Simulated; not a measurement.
**TmSn4Br under compression: one row to predict**

The cell was found from a structure generator's guess, not taken from experiment.

Theory: DFT PBE, scalar-relativistic, plane waves, PAW, and for the lanthanide a 4f-in-core norm-conserving potential. Cutoff 690 eV, Γ-centred 6×6×6 mesh (6-atom cell), Gaussian smearing of 0.10 eV, no spin polarisation.

```
Tm Sn Br
1.0
     5.50287    0.00000    0.00000
    -2.75143    4.76562    0.00000
     0.00000    0.00000    6.11143
Tm Sn Br
1 4 1
Direct
  0.00000 0.00000 0.00000
  0.33333 0.66667 0.74989
  0.33333 0.66667 0.25011
  0.66667 0.33333 0.74989
  0.66667 0.33333 0.25011
  0.00000 0.00000 0.50000
```

The cell was set to several volumes, with shape and atoms relaxed at each where symmetry leaves them free. Pressure is positive in compression, and energies count from the lowest row. No row has a gap on its mesh.

| row | V (Å³/atom) | P (GPa) | ΔE (meV/atom) |
| --- | --- | --- | --- |
| 1 | 23.506 | 8.43 | 74.5 |
| 2 | 24.308 | ? | ? |
| 3 | 25.109 | 3.47 | 16.3 |
| 4 | 25.910 | 1.58 | 3.8 |
| 5 | 26.712 | 0.00 | 0.0 |
| 6 | 27.513 | -1.35 | 3.5 |
| 7 | 28.314 | -2.49 | 13.2 |
| 8 | 29.383 | -3.74 | 34.2 |

Question: Find B = −V·ΔP/ΔV from rows 4 and 6 and from rows 1 and 3, and from the two its slope B′ and its value B0 at zero pressure.

Answer: Rows 4 and 6 give −(25.910 + 27.513)/2 × (-1.35 − (1.58))/(27.513 − 25.910) = 48.8 GPa at a mean pressure of 0.11 GPa. Rows 1 and 3 give −(23.506 + 25.109)/2 × (3.47 − (8.43))/(25.109 − 23.506) = 75.2 GPa at a mean pressure of 5.95 GPa. So B′ = (75.2 − 48.8)/(5.95 − (0.11)) = 4.52 and B0 = 48.8 − 4.52 × (0.11) = 48.3 GPa. A third-order Birch–Murnaghan fit to all the energies gives B0 = 48.9 GPa and B′ = 4.7.

Question: Estimate the pressure and energy of row 2.

Answer: From row 5, V0 = 26.712 × (1 + (0.00)/48.3) = 26.712 Å³/atom. Murnaghan's form P = (B0/B′)·[(V0/V)^B′ − 1] gives (48.3/4.52) × [(26.712/24.308)^4.52 − 1] = 5.68 GPa; the computed pressure is 5.74 GPa, so the estimate is off by -0.06 GPa. The work of compression from row 3, with the mean of the two pressures, gives ΔE = 16.3 + (5.68 + 3.47)/2 × (25.109 − 24.308)/160.2 × 1000 = 39.2 meV/atom (1 eV/Å³ = 160.2 GPa); the computed value is 39.1 meV/atom.

All volumes keep the k mesh of the relaxed cell. 

The lanthanide is trivalent by construction, without f bands, f moments or other valences.

Timing: 9 of the runs behind this (inputs of 6 atoms; 1 unconverged or failed) lasted 34 to 58 s of wall time each (median 41 s), on one thread of AMD EPYC 9R45 (Zen 5). Among them: PBE fixed-volume relaxation (7 runs), 34 to 47 s each; PBE cell relaxation, 57 s. Launch command: `dft run input.yaml --threads 1 --pin off --max-ram 2816MiB --backend cpu --events-out ev --progress --plain --runs-dir out`. This isn't a like-for-like benchmark. The hosts were shared, so the times are rough. The program was a development build.
